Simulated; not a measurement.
Input and command of a calculation (plane waves; scalar-relativistic PAW potentials unless the input names others):

```yaml
crystal:
  lattice:
    - [3.2974323814, 0.0, 0.0]
    - [0.0, 3.2974323814, 0.0]
    - [0.0, 0.0, 3.2974323814]
  atoms:
    - { symbol: Sc, position: [0.0, 0.0, 0.0] }
    - { symbol: Zn, position: [0.5, 0.5, 0.5] }
basis:
  ecutwfc: 500
kpoints:
  mp_grid: { grid: [12, 12, 12] }
hamiltonian:
  xc: r2scan
scf:
  occupations: { method: tetrahedron }
output:
  forces: true
  eigenvalues: true
  stress: true
```

```bash
dft run input.yaml --threads 1 --pin off --max-ram 2560MiB --backend cpu --events-out ev --progress --plain --runs-dir out
```

Abridged log:
```
Warning: output.forces, output.stress, relax.cell or npt_langevin: where a Kohn–Sham band that disperses or a degenerate level is filled in part under the method tetrahedron, the forces or the stress that this run publishes need not agree with its energy (scf.occupations.method in the input reference, under Limitations); prefer a smearing scheme for the forces or the stress
Pseudopotentials: kind: paw
Pseudopotential: Sc, paw, valence charge 11, recommended cutoff 500 eV (meta_gga)
Pseudopotential: Zn, paw, valence charge 12, recommended cutoff 500 eV (meta_gga)
Functional definition: r2SCAN
Crystal: 2 atoms, lattice volume = 35.853 Å³
Basis set: ecut = 500 eV, 925 PW (Γ), exchange–correlation on 100×100×100 points (64 copies of the dense FFT grid, shifted against one another)
Bands: 16, of which v1, the nominal top of the filled ones, is band 12 counted from 1 (11 counted from 0)
Symmetry: 48 space group operations
Space group: Pm-3m (ITA 221), of the structure as read, at distance tolerance 3.3e-5 Å
k-points: 84 of 1728
Initial density: superposition of atomic densities (neutral atoms: chi_scale 0, normalization atom), corrected by the library's trained network
Initial wavefunctions: pseudopotential atomic-orbital guess
Functional: x = r2scan, c = r2scan; τ floored in thin density (d = 2e-4 eV/Å³)
SCF iter   1: F=—  HF=-5467.100197 eV  |F-HF|=—  |Δ(HF+E_count)|=         —  Δρ=2.09e-2  dr2=1.67e-1  dr2_τ=4.45e-3  ethr=1.77e-3  ⟨swp⟩=6.0  Hψ=7047  notcnv=0
SCF iter   2: F=—  HF=-5467.096490 eV  |F-HF|=—  |Δ(HF+E_count)|=   3.71e-3  Δρ=5.62e-3  dr2=1.82e-2  dr2_τ=7.98e-4  ethr=7.28e-4  ⟨swp⟩=2.0  Hψ=2999  notcnv=0  defer=19
SCF iter   3: F=—  HF=-5467.087366 eV  |F-HF|=—  |Δ(HF+E_count)|=   9.12e-3  Δρ=3.32e-3  dr2=2.40e-3  dr2_τ=5.06e-4  ethr=7.90e-5  ⟨swp⟩=2.2  Hψ=2571  notcnv=0  defer=19
SCF iter   4: F=—  HF=-5467.086894 eV  |F-HF|=—  |Δ(HF+E_count)|=   4.72e-4  Δρ=8.97e-4  dr2=1.25e-4  dr2_τ=3.62e-5  ethr=1.04e-5  ⟨swp⟩=2.0  Hψ=2492  notcnv=0  defer=19
SCF iter   5: F=—  HF=-5467.086989 eV  |F-HF|=—  |Δ(HF+E_count)|=   9.55e-5  Δρ=3.27e-4  dr2=1.53e-5  dr2_τ=3.51e-6  ethr=5.41e-7  ⟨swp⟩=2.1  Hψ=2537  notcnv=0  defer=19
SCF iter   6: F=—  HF=-5467.087012 eV  |F-HF|=—  |Δ(HF+E_count)|=   2.28e-5  Δρ=2.15e-5  dr2=7.95e-8  dr2_τ=3.42e-8  ethr=4.35e-10  ⟨swp⟩=4.6  Hψ=6862  notcnv=0
SCF iter   7: F=-5467.087012 eV  HF=-5467.087012 eV  |F-HF|=1.32e-9  |Δ(HF+E_count)|=   6.13e-7  Δρ=3.99e-6  dr2=3.09e-9  dr2_τ=1.75e-10  ethr=3.46e-10  ⟨swp⟩=2.4  Hψ=5364  notcnv=0
SCF 1 converged in 7 iterations: F = -5467.087012 eV  dr2 = 3.09e-9
SCF converged after 7 iterations
Stability not checked: this state was not tested for a lower state beside it, because cold or Methfessel-Paxton smearing, or corrected tetrahedra, fill the levels in a way that the test cannot read (fill_not_monotonic; see scf.lower_state_search)
Free energy (F): -5467.087012 eV
Harris-Foulkes:  -5467.087012 eV  (|F-HF|=1.32e-9)
Internal energy: -5467.086952 eV  (E = F + TS)
E sigma→0 (E₀):  -5467.087012 eV
Entropy (-TS):   -0.000060 eV (-0.030 meV/atom)
Fermi energy:    11.134410 eV
--- Forces (eV/Å), atoms counted from 1 ---
  atom   1  Sc     0.00000000     0.00000000     0.00000000
  atom   2  Zn     0.00000000     0.00000000     0.00000000
--- Stress (GPa, compression-positive) ---
        2.616294       0.000000       0.000000
        0.000000       2.616294       0.000000
        0.000000       0.000000       2.616294
  P = ⅓ Tr σ = 2.6163 GPa (26.163 kbar)
```

Apart from outputs and empty bands, the input differs from a reference run on usual settings in scf.occupations.width: 0.1 → not typed; scf.occupations.method: "gaussian" → "tetrahedron". The reference, at the same geometry (not necessarily relaxed), gave pressure 2.62 GPa, largest force 0.000 eV/Å, no gap on the mesh. This run converged in 7 SCF iterations (reference: 7) with an energy at zero smearing 0.19 meV/atom below the reference's, pressure 2.62 GPa, largest force 0.000 eV/Å, no gap on the mesh.

Time: 3 s on 1 thread of AMD EPYC 9R45 96-Core Processor (Zen 5) (shared host), peak memory 0.48 GiB.